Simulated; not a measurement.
GdSi$_{2}$Ni$_{2}$:
```
GdSi2Ni2
1.0
   -1.98370     1.98370     4.76408
    1.98370    -1.98370     4.76408
    1.98370     1.98370    -4.76408
Gd Si Ni
1 2 2
Direct
  0.00000   0.00000   0.00000
  0.62887   0.62887   0.00000
  0.37113   0.37113   0.00000
  0.25000   0.75000   0.50000
  0.75000   0.25000   0.50000
```
The run started spin-polarised and ended ferromagnetic.

Relaxed with r²SCAN. Special points in fractions of this cell's reciprocal vectors: Γ (0.000, 0.000, 0.000); X (0.000, 0.000, 0.500); P (0.250, 0.250, 0.250); N (0.000, 0.500, 0.000); M (0.500, 0.500, -0.500); S (0.293, 0.707, -0.293); S0 (-0.293, 0.293, 0.293); R (-0.087, 0.087, 0.500); G (0.500, 0.500, -0.087).

Q: List the band energies nearest the Fermi level at these points for plane-wave PAW r²SCAN.

A: In eV from the Fermi level; about four levels below and three above (degenerate sets whole), none deeper than 8.9 eV; points with the same levels are listed once.

```csv
k,below,above
Γ ↑,-1.45 -1.45 -0.97 -0.77,2.02 2.02 2.98
X ↑,-1.60 -1.52 -0.62 -0.57,3.49 4.52 4.54
P ↑,-1.57 -1.57 -0.59 -0.59,2.62 4.67 5.07
N ↑,-2.19 -1.82 -1.52 -0.40,1.23 1.67 2.48
M ↑,-1.52 -0.97 -0.90 -0.90,0.30 0.37 2.79
S ↑,-2.08 -2.08 -0.35 -0.13,0.09 2.19 2.35
R ↑,-1.39 -1.09 -0.62 -0.35,3.32 4.11 4.18
Γ ↓,-1.28 -1.28 -0.76 -0.16,1.38 1.38 1.94
X ↓,-1.33 -1.27 -0.41 -0.36,2.03 2.09 2.19
P ↓,-1.31 -1.31 -0.38 -0.38,1.96 2.15 2.15
N ↓,-2.14 -1.81 -1.33 -0.03,1.16 1.76 1.77
M ↓,-1.48 -0.89 -0.89 -0.76,0.70 0.75 1.96
S ↓,-2.01 -1.99 -0.13 -0.03,0.13 1.93 2.02
R ↓,-1.18 -0.89 -0.41 -0.16,2.05 2.09 2.19
```

Space group I4/mmm. The first step of the workflow began from a Materials Project structure, measured or hypothetical; the Crystallography Open Database copy checked does not list it. Its standing as an ambient phase is unchecked. Symmetry was held in the r²SCAN relaxation; whether a distortion lowers the energy is not shown. Spin order of the final state: ferromagnetic, the only order run, not a proven ground state. The 4f shell is in the valence, and the state reached may lie above the lowest one. Other orbital occupations within this spin state were not tried. No Hubbard U is applied. Scalar-relativistic: spin–orbit coupling is off unless named, which matters more the heavier the elements.

Potentials: the later of the program's two PAW sets.
